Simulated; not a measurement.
NaF (rock salt), relaxed and computed with several functionals (plane waves, PAW). Much of their spread follows the volume that each gives.

```csv
functional,V (Å³/atom),B₀ by P(V) fit (GPa)
PBE,12.99,?
HSE06,12.47,49.3
LDA,11.41,61.2
PBEsol,12.40,48.5
```

**Question.** Fit a straight line to ln B₀ against ln V and predict the withheld value.

**Answer.** Least squares on the 3 shown rows: ln B₀ = -2.59 × ln V + (10.418), with a scatter of 1 %. For PBE this gives 43.7. The run itself gave 44.8, slightly above the line. The fit has only 3 rows and PBE's volume lies beyond their range, so a miss this small doesn't show that PBE departs from the trend.

All cells were relaxed under the symmetry of their starts (and spin orders); stability against distortions was not tested throughout.

Potentials: the later of the program's two PAW sets.

The program is a plane-wave DFT code.
